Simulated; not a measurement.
Input and command of a calculation (plane waves; scalar-relativistic PAW potentials unless the input names others):

```yaml
crystal:
  lattice:
    - [2.2293455437, 1.2871132498, 7.375748642]
    - [-2.2293455437, 1.2871132498, 7.375748642]
    - [0.0, -2.5742264996, 7.375748642]
  atoms:
    - { symbol: In, position: [0.9912585704, 0.9912585704, 0.9912585704] }
    - { symbol: In, position: [0.5099751035, 0.5099751035, 0.5099751035] }
    - { symbol: P, position: [0.62567387, 0.62567387, 0.62567387] }
    - { symbol: Bi, position: [0.1230924463, 0.1230924463, 0.1230924463] }
basis:
  ecutwfc: 500
kpoints:
  mp_grid: { grid: [12, 12, 12] }
hamiltonian:
  xc: r2scan
scf:
  occupations: { method: gaussian, width: 0.1 }
  max_iter: 75
output:
  forces: true
  eigenvalues: true
  stress: true
total_charge: -4
```

```bash
dft run input.yaml --threads 1 --pin off --max-ram 2560MiB --backend cpu --events-out ev --progress --plain --runs-dir out
```

Abridged log:
```
Pseudopotentials: kind: paw
Pseudopotential: In, paw, valence charge 13, recommended cutoff 500 eV (meta_gga)
Pseudopotential: P, paw, valence charge 5, recommended cutoff 500 eV (meta_gga)
Pseudopotential: Bi, paw, valence charge 15, recommended cutoff 500 eV (meta_gga)
Functional definition: r2SCAN
Crystal: 4 atoms, lattice volume = 126.985 Å³
Basis set: ecut = 500 eV, 3255 PW (Γ), FFT grids on a1−a3, a2−a3, a3, exchange–correlation on 144×144×240 points (64 copies of the dense FFT grid, shifted against one another)
Bands: 30, of which v1, the nominal top of the filled ones, is band 25 counted from 1 (24 counted from 0)
Symmetry: 6 space group operations
Space group: R3m (ITA 160), of the structure as read, at distance tolerance 5.0e-5 Å
k-points: 189 of 1728 (time reversal used)
Initial density: superposition of atomic densities (neutral atoms scaled as one to the charged cell's electrons: chi_scale 0, normalization atom), corrected by the library's trained network
Initial wavefunctions: pseudopotential atomic-orbital guess
Functional: x = r2scan, c = r2scan; τ floored in thin density (d = 2e-4 eV/Å³)
SCF iter   1: F=—  HF=-24385.470555 eV  |F-HF|=—  |Δ(HF+E_count)|=         —  Δρ=1.95e-1  dr2=8.31e1  dr2_τ=1.74e-1  ethr=1.77e-3  ⟨swp⟩=8.4  Hψ=31888  notcnv=0
SCF iter   2: F=—  HF=-24370.271616 eV  |F-HF|=—  |Δ(HF+E_count)|=    1.52e1  Δρ=1.59e-1  dr2=2.46e1  dr2_τ=3.44e-1  ethr=1.77e-3  ⟨swp⟩=7.8  Hψ=26222  notcnv=0  defer=87
SCF iter   3: F=—  HF=-24359.872860 eV  |F-HF|=—  |Δ(HF+E_count)|=    1.04e1  Δρ=1.58e-2  dr2=5.61e-1  dr2_τ=3.59e-2  ethr=1.77e-3  ⟨swp⟩=6.0  Hψ=19485  notcnv=0  defer=95
SCF iter   4: F=—  HF=-24359.948709 eV  |F-HF|=—  |Δ(HF+E_count)|=   7.58e-2  Δρ=1.01e-2  dr2=2.38e-1  dr2_τ=1.50e-2  ethr=1.12e-3  ⟨swp⟩=3.7  Hψ=12908  notcnv=0  defer=90
SCF iter   5: F=—  HF=-24359.888141 eV  |F-HF|=—  |Δ(HF+E_count)|=   6.06e-2  Δρ=2.18e-3  dr2=1.12e-2  dr2_τ=1.80e-4  ethr=4.76e-4  ⟨swp⟩=2.8  Hψ=11748  notcnv=0  defer=91
SCF iter   6: F=—  HF=-24359.891142 eV  |F-HF|=—  |Δ(HF+E_count)|=   3.00e-3  Δρ=8.81e-4  dr2=2.19e-3  dr2_τ=4.41e-5  ethr=2.23e-5  ⟨swp⟩=2.4  Hψ=10650  notcnv=0  defer=89
SCF iter   7: F=—  HF=-24359.891146 eV  |F-HF|=—  |Δ(HF+E_count)|=   3.87e-6  Δρ=2.99e-4  dr2=2.58e-4  dr2_τ=6.20e-6  ethr=4.39e-6  ⟨swp⟩=2.3  Hψ=10434  notcnv=0  defer=89
SCF iter   8: F=—  HF=-24359.891234 eV  |F-HF|=—  |Δ(HF+E_count)|=   8.87e-5  Δρ=1.17e-4  dr2=2.93e-5  dr2_τ=6.37e-7  ethr=5.15e-7  ⟨swp⟩=2.5  Hψ=10297  notcnv=0  defer=89
SCF iter   9: F=—  HF=-24359.891270 eV  |F-HF|=—  |Δ(HF+E_count)|=   3.58e-5  Δρ=6.57e-5  dr2=1.11e-5  dr2_τ=4.70e-7  ethr=5.87e-8  ⟨swp⟩=2.5  Hψ=8702  notcnv=0  defer=89
SCF iter  10: F=—  HF=-24359.891272 eV  |F-HF|=—  |Δ(HF+E_count)|=   1.90e-6  Δρ=1.66e-5  dr2=1.11e-6  dr2_τ=1.44e-8  ethr=2.22e-8  ⟨swp⟩=2.0  Hψ=8491  notcnv=0  defer=89
SCF iter  11: F=—  HF=-24359.891273 eV  |F-HF|=—  |Δ(HF+E_count)|=   5.41e-7  Δρ=6.60e-6  dr2=1.67e-7  dr2_τ=2.09e-9  ethr=2.21e-9  ⟨swp⟩=3.3  Hψ=12231  notcnv=0  defer=89
SCF iter  12: F=-24359.891273 eV  HF=-24359.891273 eV  |F-HF|=1.54e-8  |Δ(HF+E_count)|=   8.27e-8  Δρ=4.35e-6  dr2=2.84e-8  dr2_τ=7.09e-10  ethr=2.00e-10  ⟨swp⟩=12.9  Hψ=33771  notcnv=0
SCF 1 converged in 12 iterations: F = -24359.891273 eV  dr2 = 2.84e-8
SCF converged after 12 iterations
Free energy (F): -24359.891273 eV
Harris-Foulkes:  -24359.891273 eV  (|F-HF|=1.54e-8)
Internal energy: -24359.881309 eV  (E = F + TS)
E sigma→0 (E₀):  -24359.886291 eV
Entropy (-TS):   -0.009964 eV (-2.491 meV/atom)
Fermi energy:    9.106132 eV
--- Forces (eV/Å), atoms counted from 1 ---
  atom   1  In     0.00000000     0.00000000    -0.77128503
  atom   2  In     0.00000000     0.00000000     1.20390594
  atom   3  P      0.00000000     0.00000000     0.33109312
  atom   4  Bi     0.00000000     0.00000000    -0.76376900
--- Stress (GPa, compression-positive) ---
        4.944941       0.000000       0.000000
        0.000000       4.944941       0.000000
        0.000000       0.000000       7.202071
  P = ⅓ Tr σ = 5.6973 GPa (56.973 kbar)
```

Q: What is wrong with this input?

A: The fault is a net charge on a solid that should be neutral, 4 electrons a cell too many, offset by a uniform background, so that energy and pressure hang on that convention (total_charge: not typed → -4, the first being the value of the sound run). Setting it back cures it. The run converged all the same, with a total energy on another zero, pressure 5.70 GPa (with the neutralising background of the charged cell), largest force 1.204 eV/Å, no gap on the mesh, so convergence alone doesn't show that an input is right. A reference run on usual settings, whose relaxation ended at this geometry, converged, and the end of its own relaxation has pressure 0.00 GPa, largest force 0.003 eV/Å, no gap on the mesh.

It took 2.9 min on 1 thread of Intel(R) Xeon(R) Processor @ 2.70GHz, with other jobs on the host, peak memory 1.1 GiB.